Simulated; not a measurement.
The relaxed structure here is a generated cell of YGe: the first start was made by a random draw of sites in a space group, and the end was not matched to a known phase here, so it may be hypothetical.

The end point of a relaxation of YGe. Space group R3m (No. 160). Computed with r2SCAN (plane waves to 500 eV, PAW, scalar-relativistic).

```cif
data_Ge12Y12
_chemical_formula_sum 'Ge12 Y12'
_space_group_name_H-M_alt 'R3m :H'
_space_group_IT_number 160
_space_group_name_Hall 'R 3 -2"'
_cell_length_a 9.07748
_cell_length_b 9.07748
_cell_length_c 8.08307
_cell_angle_alpha 90.000
_cell_angle_beta 90.000
_cell_angle_gamma 120.000
loop_
_atom_site_label
_atom_site_type_symbol
_atom_site_symmetry_multiplicity
_atom_site_Wyckoff_symbol
_atom_site_fract_x
_atom_site_fract_y
_atom_site_fract_z
_atom_site_occupancy
Ge1 Ge 9 b 0.16848 0.33697 0.28197 1
Ge2 Ge 3 a 0.00000 0.00000 0.02987 1
Y1 Y 3 a 0.00000 0.00000 0.44304 1
Y2 Y 9 b 0.36668 0.18334 0.14968 1
```
(The calculation used a cell of 8 atoms; values per cell refer to that cell.)

For YGe, the volume per atom comes out as 24.03 Å³ and the band gap is no gap (metallic). The density of states at the Fermi level comes out as about 0.60 states/eV/atom (0.05 eV Fermi–Dirac broadening, 8×8×8 k-mesh), the shortest distances is Ge–Y 2.92 Å; Ge–Ge 3.34 Å and the k-mesh is 8×8×8.

Band energies at high-symmetry points (eV from the Fermi level; labels of this space group; no spin-orbit coupling), from −5 eV up to 2.8 eV:

```json
[
 {"point": "Γ", "energies": "-2.60 -2.54 -2.54 -1.37 -1.37 -1.15 -0.45 -0.23 -0.23 0.72 0.72 1.24 1.24 1.81 2.10 2.10 2.21"},
 {"point": "L", "energies": "-2.77 -2.50 -2.19 -2.00 -1.80 -1.79 -1.23 -1.20 -0.98 -0.18 -0.06 0.38 2.32 2.49 2.70"},
 {"point": "T", "energies": "-4.28 -4.28 -4.24 -3.52 -2.50 -2.50 -1.14 -1.06 -1.06 0.54 0.54 0.59 2.34 2.34 2.46 2.72"},
 {"point": "P0", "energies": "-3.43 -3.43 -3.43 -2.11 -2.11 -2.03 -1.24 -1.08 -1.08 -0.54 -0.54 -0.49 1.78 2.58 2.58"},
 {"point": "P2", "energies": "-3.43 -3.43 -3.43 -2.11 -2.11 -2.03 -1.24 -1.08 -1.08 -0.54 -0.54 -0.49 1.78 2.58 2.58"},
 {"point": "F", "energies": "-3.37 -3.17 -2.80 -2.77 -2.06 -1.76 -1.67 -1.26 -1.22 -0.25 0.02 0.34 2.18 2.26 2.73 2.73"}
]
```

No spin polarisation in the result.

The run could not lose the symmetry of its start: the end is stationary, and may be a saddle point rather than a minimum.
